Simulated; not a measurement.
SiSnGeC:
```
SiSnGeC
1.0
    1.88478     1.08818     6.18646
   -1.88478     1.08818     6.18646
    0.00000    -2.17635     6.18646
C Si Ge Sn
1 1 1 1
Cartesian
  0.00000   0.00000   0.16532
  0.00000   0.00000   2.06268
  0.00000   0.00000   9.15423
  0.00000   0.00000  11.81697
```

Relaxed with PBE. Special points in fractions of this cell's reciprocal vectors: Γ (0.000, 0.000, 0.000); T (0.500, 0.500, 0.500); H2 (0.813, 0.187, 0.500); H0 (0.500, -0.187, 0.187); L (0.500, 0.000, 0.000); S0 (0.344, -0.344, 0.000); S2 (0.656, 0.000, 0.344); F (0.500, 0.000, 0.500).

List the band energies nearest the Fermi level at these points for DFT-PBE with PAW potentials.

In eV from the Fermi level; about four levels below and three above (degenerate sets whole), none deeper than 8.9 eV; points with the same levels are listed once.

```csv
k,below,above
Γ,-2.27 -2.27 -1.27 -0.58,0.11 0.11 2.33
T,-2.18 -2.18 -0.22 -0.22,0.43 2.26 3.68 3.68
H2,-4.99 -4.37 -3.52 -2.27,1.57 1.95 3.64
L,-4.51 -3.94 -3.48 -1.90,1.02 2.21 3.36
S0,-5.10 -4.30 -3.62 -2.32,1.38 2.82 3.29
F,-3.76 -3.72 -1.59 -1.37,0.28 0.63 1.35
```

Space group R3m. The start of the workflow was typed in or built on a structure type; neither database checked (COD, Materials Project) lists it. Its standing as an ambient phase is unchecked. Symmetry was held in the PBE relaxation; whether a distortion lowers the energy is not shown. The volume moved by 26 % from the start of the relaxation. Its formation energy is positive at this level, so the cell may be metastable or incomplete. Spin–orbit coupling is left out wherever it is not named.

Potentials: the earlier of the program's two PAW sets.
